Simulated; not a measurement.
WO$_{3}$ (ReO3 type, Pm-3m), a = b = c = 3.826 Å, α = β = γ = 90.00°.

Relaxed with PBE. 

### Question
HSE06 on this cell (PAW) gives a gap of 1.65 eV. What does PBE give?

### Answer
0.63 eV.

Cost on shared cores: the PBE run (SCF on a 7×7×7 mesh, then bands and DOS) around 9 core-seconds (rough), the HSE06 run (SCF on 5×5×5, then a few points) roughly 70 core-seconds; the tasks are unlike.

The first step of the workflow began from a Materials Project structure, measured or hypothetical; the Crystallography Open Database copy checked does not list it. COD files the formula under space group No. 2, 14, 62, 129, 130, 191, so this cell is another polymorph or a model. Whether it is the stable phase at ambient conditions was not checked. Symmetry was held in the PBE relaxation. At this level the phase is dynamically unstable (imaginary phonons). No spin polarisation was allowed. No Hubbard U is applied. Scalar-relativistic: spin–orbit coupling is off unless named, which matters more the heavier the elements.

Potentials: the later of the program's two PAW sets.

The program is a plane-wave DFT code.
